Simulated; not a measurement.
An input:

Input:
```yaml
crystal:
  lattice:
    - [1.8942540607, 1.0936480918, 3.3601249944]
    - [-1.8942540607, 1.0936480918, 3.3601249944]
    - [0.0, -2.1872961837, 3.3601249944]
  atoms:
    - { symbol: As, position: [0.2298160759, 0.2298160759, 0.2298160759] }
    - { symbol: As, position: [0.7701839241, 0.7701839241, 0.7701839241] }
kpoints:
  mp_grid: { grid: [13, 13, 13] }
basis: { xc_grid: 2 }
hamiltonian:
  xc: pbesol
  pseudopotentials: { paw: { folder: ./paw }, kind: paw }
scf:
  occupations: { method: gaussian, width: 0.05 }
relax:
  f_tol: 0.01
  max_steps: 60
  cell: { stress_tol: 0.008 }
output: { eigenvalues: true }
```

How many symmetry operations and irreducible k-points will the run report?

12 operations, 231 of 2197 k-points.

With a cutoff of 420 eV, how many plane waves at Γ?

821.

It took around 60 core-seconds (rough) on shared server cores.

Space group R-3m (A7 (α-As type)). The PBEsol relaxation kept the symmetry of its start.

Potentials: the earlier of the program's two PAW sets. The files were generated under PBE; for other functionals the program regenerates the frozen cores, and for LDA and PBEsol the local potential too.

The program is a plane-wave DFT code.
